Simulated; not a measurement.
Input:

Input:
```yaml
crystal:
  lattice:
    - [1.6667376263, 0.9622914172, 8.0855719453]
    - [-1.6667376263, 0.9622914172, 8.0855719453]
    - [0.0, -1.9245828345, 8.0855719453]
  atoms:
    - { symbol: In, position: [0.0, 0.0, 0.0] }
    - { symbol: In, position: [0.777992387, 0.777992387, 0.777992387] }
    - { symbol: In, position: [0.222007613, 0.222007613, 0.222007613] }
kpoints:
  mp_grid: { grid: [14, 14, 14] }
hamiltonian:
  xc: r2scan
  dispersion: d4
  pseudopotentials: { kind: paw }
scf:
  occupations: { method: gaussian, width: 0.1 }
relax:
  f_tol: 0.01
  max_steps: 60
  cell: { stress_tol: 0.008 }
output: { eigenvalues: true }
```

Output (shortened):

```
basis.fft_grid_basis auto: the FFT boxes are laid along the combinations [[1, 0, -1], [0, 1, -1], [0, 0, 1]] of the cell's own vectors, 3.333, 3.333 and 8.311 …
Pseudopotential: In, paw, valence charge 13
Functional definition: r2SCAN
Crystal: 3 atoms, lattice volume = 77.810 Å³
Basis set: ecut = 500 eV, 1961 PW (Γ), FFT grids on a1−a3, a2−a3, a3, exchange–correlation on 100×100×256 points (64 copies of the dense FFT grid, shifted against one another)
Bands: 24, of which v1, the nominal top of the filled ones, is band 20 counted from 1 (19 counted from 0)
Symmetry: 12 space group operations
Space group: R-3m (ITA 166), of the structure as read, at distance tolerance 4.3e-5 Å
k-points: 288 of 2744
SCF 1 converged in 7 iterations: F = -16835.772640 eV  dr2 = 2.00e-8
relax step   1: F+E_penalty+E_count = -16835.77264027 eV  Δ(F+E_penalty+E_count) = +0.000e0 eV  max|allowed force component| = 3.162e-2 eV/Å  Δτ_max = 0.0000 Å  P = +0.059 GPa  Ω = 77.810 Å³  (7 SCF iters, dr2 threshold 1.00e-7 eV, accepted)
Crystal: 3 atoms, lattice volume = 77.919 Å³
Basis set: ecut = 500 eV, 1967 PW (Γ), FFT grids on a1−a3, a2−a3, a3, exchange–correlation on 100×100×256 points (64 copies of the dense FFT grid, shifted against one another)
SCF 2 converged in 6 iterations: F = -16835.773617 eV  dr2 = 1.51e-7
relax step   2: F+E_penalty+E_count = -16835.77361682 eV  Δ(F+E_penalty+E_count) = -9.765e-4 eV  max|allowed force component| = 3.799e-3 eV/Å  Δτ_max = 0.0078 Å  P = -0.022 GPa  Ω = 77.919 Å³  energy of the carried Pulay correction = -1.358e-5 eV  (6 SCF …
Crystal: 3 atoms, lattice volume = 77.892 Å³
SCF 3 converged in 6 iterations: F = -16835.774563 eV  dr2 = 7.99e-8
relax step   3: F+E_penalty+E_count = -16835.77456297 eV  Δ(F+E_penalty+E_count) = -9.461e-4 eV  max|allowed force component| = 1.102e-2 eV/Å  Δτ_max = 0.0013 Å  P = -0.018 GPa  Ω = 77.892 Å³  energy of the carried Pulay correction = -1.019e-5 eV  (6 SCF …
Crystal: 3 atoms, lattice volume = 77.880 Å³
SCF 4 converged in 6 iterations: F = -16835.775913 eV  dr2 = 7.14e-8
relax step   4: F+E_penalty+E_count = -16835.77591332 eV  Δ(F+E_penalty+E_count) = -1.350e-3 eV  max|allowed force component| = 1.249e-2 eV/Å  Δτ_max = 0.0001 Å  P = -0.018 GPa  Ω = 77.880 Å³  energy of the carried Pulay correction = -8.768e-6 eV  (6 SCF …
Crystal: 3 atoms, lattice volume = 77.788 Å³
Basis set: ecut = 500 eV, 1957 PW (Γ), FFT grids on a1−a3, a2−a3, a3, exchange–correlation on 100×100×256 points (64 copies of the dense FFT grid, shifted against one another)
SCF 5 converged in 8 iterations: F = -16835.779940 eV  dr2 = 9.31e-8
relax step   5: F+E_penalty+E_count = -16835.77993953 eV  Δ(F+E_penalty+E_count) = -4.026e-3 eV  max|allowed force component| = 3.763e-3 eV/Å  Δτ_max = 0.0028 Å  P = +0.059 GPa  Ω = 77.788 Å³  energy of the carried Pulay correction = +2.749e-6 eV  (8 SCF …
Crystal: 3 atoms, lattice volume = 78.031 Å³
SCF 6 converged in 7 iterations: F = -16835.779897 eV  dr2 = 4.30e-9
relax step   6: F+E_penalty+E_count = -16835.77989746 eV  Δ(F+E_penalty+E_count) = +4.207e-5 eV  max|allowed force component| = 3.975e-3 eV/Å  Δτ_max = 0.0023 Å  P = -0.071 GPa  Ω = 78.031 Å³  energy of the carried Pulay correction = -2.747e-5 eV  (7 SCF …
Crystal: 3 atoms, lattice volume = 77.887 Å³
SCF 7 converged in 10 iterations: F = -16835.779951 eV  dr2 = 2.25e-13
relax step   7: F+E_penalty+E_count = -16835.77995093 eV  Δ(F+E_penalty+E_count) = -1.140e-5 eV  max|allowed force component| = 5.594e-4 eV/Å  Δτ_max = 0.0009 Å  P = +0.006 GPa  Ω = 77.887 Å³  energy of the carried Pulay correction = -9.604e-6 eV  (10 SCF iters, accepted)
Crystal: 3 atoms, lattice volume = 77.914 Å³
SCF 8 converged in 8 iterations: F = -16835.779943 eV  dr2 = 3.39e-11
relax step   8: F+E_penalty+E_count = -16835.77994314 eV  Δ(F+E_penalty+E_count) = +7.790e-6 eV  max|allowed force component| = 2.966e-4 eV/Å  Δτ_max = 0.0002 Å  P = -0.011 GPa  Ω = 77.914 Å³  energy of the carried Pulay correction = -1.292e-5 eV  (8 SCF …
Crystal: 3 atoms, lattice volume = 77.898 Å³
SCF 9 converged in 10 iterations: F = -16835.779951 eV  dr2 = 1.43e-14
relax step   9: F+E_penalty+E_count = -16835.77995072 eV  Δ(F+E_penalty+E_count) = +2.148e-7 eV  max|allowed force component| = 4.632e-5 eV/Å  Δτ_max = 0.0001 Å  P =  0.000 GPa  Ω = 77.898 Å³  energy of the carried Pulay correction = -1.090e-5 eV  (10 SCF iters, accepted)
Crystal: 3 atoms, lattice volume = 77.898 Å³
Basis set: ecut = 500 eV, 1957 PW (Γ), FFT grids on a1−a3, a2−a3, a3, exchange–correlation on 96×96×256 points (64 copies of the dense FFT grid, shifted against one another)
SCF 10 converged in 6 iterations: F = -16835.780109 eV  dr2 = 1.15e-13
relax step  10: F+E_penalty+E_count = -16835.78010857 eV  Δ(F+E_penalty+E_count) = -1.579e-4 eV  max|allowed force component| = 6.326e-5 eV/Å  Δτ_max = 0.0000 Å  P = +0.002 GPa  Ω = 77.898 Å³  stress off target by 1.26e-2 GPa  SCF on the basis re-selected at …
Crystal: 3 atoms, lattice volume = 77.902 Å³
SCF 11 converged in 6 iterations: F = -16835.780109 eV  dr2 = 1.47e-10
relax step  11: F+E_penalty+E_count = -16835.78010889 eV  Δ(F+E_penalty+E_count) = -3.161e-7 eV  max|allowed force component| = 1.491e-5 eV/Å  Δτ_max = 0.0000 Å  P = +0.000 GPa  Ω = 77.902 Å³  energy of the carried Pulay correction = -5.206e-7 eV  (6 SCF …
Crystal: 3 atoms, lattice volume = 77.902 Å³
SCF 12 converged in 7 iterations: F = -16835.780109 eV  dr2 = 1.61e-13
relax step  12: F+E_penalty+E_count = -16835.78010924 eV  Δ(F+E_penalty+E_count) = -3.562e-7 eV  max|allowed force component| = 1.489e-5 eV/Å  Δτ_max = 0.0000 Å  P = +0.000 GPa  Ω = 77.902 Å³  stress off target by 3.14e-4 GPa  SCF on the basis re-selected at …
SCF converged after 7 iterations
Stability not checked: this state was not tested for a lower state beside it, because too few of the mixer's solves of this state at the end of the SCF gave a …
Free energy (F): -16835.780109 eV
Harris-Foulkes:  -16835.780109 eV  (|F-HF|=1.46e-11)
Internal energy: -16835.773883 eV  (E = F + TS)
E sigma→0 (E₀):  -16835.776996 eV
Entropy (-TS):   -0.006227 eV (-2.076 meV/atom)
Fermi energy:    10.363837 eV
--- Per-component energies (eV) ---
  E_band       = -88.907700
  E_kinetic    = 724.106182
  E_local      = -3219.537821  (includes V_loc(G=0)·N_el)
  E_nonlocal   = 1099.736521
  E_hartree    = 1265.681819
  E_xc         = -604.789806
  E_vxc        = -323.252624  (∫ρ·V_xc dr)
  E_paw        = -12544.385319  (= ΣΔE_a)
  E_vpaw       = -924.296662  (= ΣTr[D̂ρ^β])
  E_aug_tail   = 0.000023  (compensation charges beyond the density's cutoff)
  E_vtau       = 22.973020  (kinetic-family band-sum trace: ∫τ·v_τ [+ j·A + Jᵃ·Aᵃ] dr)
  E_ewald      = -3559.133949
  E_disp       = -0.348170  (pairwise vdW)
  E_core_change = 2.896638  (= ΣΔE_core)
  E_smearing   = -0.006227  (= −TS)
  E_closure    = 0.000000  (closes the sum)
  Σ components = -16835.780109   (vs F -16835.780109, Δ=0.00e0)
--- Forces (eV/Å), atoms counted from 1 ---
  atom   1  In     0.00000000     0.00000000     0.00000000
  atom   2  In     0.00000000     0.00000000     0.00001489
  atom   3  In     0.00000000     0.00000000    -0.00001489
  max |Σ_I F_I| component: 0.0 eV/Å
--- Stress (GPa, compression-positive) ---
        0.000238       0.000000       0.000000
        0.000000       0.000238       0.000000
        0.000000       0.000000       0.000314
  P = ⅓ Tr σ = 0.0003 GPa (0.003 kbar)
--- Band table (eV; the first three rows and the last of 288) ---
  k-point 0: bands = ["-5.0471", "-5.0319", "-5.0076", "-4.9643", "-4.9643", "-4.9400", "-4.9400", "-4.9297", "-4.9297", "-4.8038", "-4.8038", "-4.6772", "-4.6772", "-4.6768", "-4.6768", "0.2239", "2.6948", "2.6968", "10.3236", "10.3268", "20.3154", …
  k-point 1: bands = ["-5.0387", "-5.0257", "-5.0001", "-4.9678", "-4.9479", "-4.9398", "-4.9304", "-4.9230", "-4.9140", "-4.8122", "-4.8091", "-4.6967", "-4.6807", "-4.6789", "-4.6752", "0.3337", "2.6884", "2.9245", "10.2017", "10.6621", "18.6874", …
  k-point 2: bands = ["-5.0410", "-5.0217", "-4.9828", "-4.9605", "-4.9438", "-4.9133", "-4.9039", "-4.8755", "-4.8711", "-4.8341", "-4.8196", "-4.7300", "-4.7036", "-4.6807", "-4.6739", "0.6658", "2.9031", "3.3740", "10.2940", "11.2026", "16.2712", …
  k-point 287: bands = ["-5.0583", "-5.0187", "-5.0082", "-4.9547", "-4.9547", "-4.9537", "-4.9537", "-4.9293", "-4.9293", "-4.7588", "-4.7588", "-4.7561", "-4.7561", "-4.6392", "-4.6392", "0.8291", "0.8402", "5.2816", "6.5471", "15.6542", "15.6624", …
--- Relaxed structure (10 steps of the walk, 8 accepted, 2 SCFs on fresh bases) ---
  F+E_penalty+E_count = -16835.78010924 eV   max|allowed force component| = 1.489e-5 eV/Å   (the final SCF, on the basis selected at the relaxed cell)
  cell:  # Å, volume = 77.9018 Å³
    - [1.6358557540448075, 0.9444617599358456, 8.403625052701093]
    - [-1.6358557540448075, 0.9444617599358456, 8.403625052701093]
    - [0.0, -1.888923519923657, 8.403625052695253]
  atoms:
    - { symbol: In, position: [0.0, 0.0, 0.0] }
    - { symbol: In, position: [0.7777825000321256, 0.7777825000321256, 0.7777825000321256] }
    - { symbol: In, position: [0.22221749996787418, 0.22221749996787418, 0.2222174999678742] }
```

Cost: roughly 12 core-minutes on shared cores.

The first step of the workflow began from a Materials Project structure, measured or hypothetical; the Crystallography Open Database copy checked does not list it. It is not the phase usual at ambient conditions (space group No. 139). The cell was relaxed with r²SCAN+D4 under the symmetry of its start; whether a distortion lowers the energy is not shown. The pairwise dispersion correction was not fitted to metals. Spin–orbit coupling is left out wherever it is not named.

Potentials: the later of the program's two PAW sets.

The program is a plane-wave DFT code.
